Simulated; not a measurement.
Phonons of a relaxed structure of TiSi$_{2}$ by density-functional perturbation theory (low response-accuracy setting, no LO–TO term) at Γ and zone-boundary points with q components 0 or ½ of the primitive reciprocal vectors. The numbers are results of PBEsol (plane waves to 420 eV, PAW, scalar-relativistic), not measurements. Γ-centred k-mesh 20×20×20, Fermi–Dirac smearing 0.05 eV. The values are rounded to 5 cm⁻¹; in metals and narrow-gap cells they move by 10 % and more with mesh and smearing.

```
CELL_PARAMETERS angstrom
     -1.38207     2.52438     3.32697
      1.38207    -2.52438     3.32697
      1.38207     2.52438    -3.32697
ATOMIC_POSITIONS crystal
  Ti 0.00000 0.00000 0.00000
  Si 0.32644 0.82644 0.50000
  Si 0.67356 0.17356 0.50000
```

Space group Immm (No. 71).

```csv
q,wavenumbers (cm⁻¹; i marks imaginary)
Γ,"50i, 0 (×3), 120, 200, 250, 320, 455"
"S (½, 0, 0)","120i, 90i, 135, 150, 165, 200, 230, 240, 470"
"R (0, ½, 0)","160i, 60, 125, 170, 205, 240, 320, 335, 460"
"T (½, ½, 0)","105i, 75, 120, 130, 200, 260, 270, 305, 480"
```

What do these wavenumbers say about the structure?

It is dynamically unstable: imaginary modes at Γ (50i cm⁻¹), S (½, 0, 0) (120i cm⁻¹), R (0, ½, 0) (160i cm⁻¹), T (½, ½, 0) (105i cm⁻¹).

No spin polarisation in the result. A magnetic state may lie lower.

The first start was generated by placing the elements on the sites of a structure type. Materials Project lists a structure of TiSi2 in the same space group, Immm (No. 71); the sites were not compared with it, nor with measured phases. Known forms of TiSi2 include space group No. 63, 70.
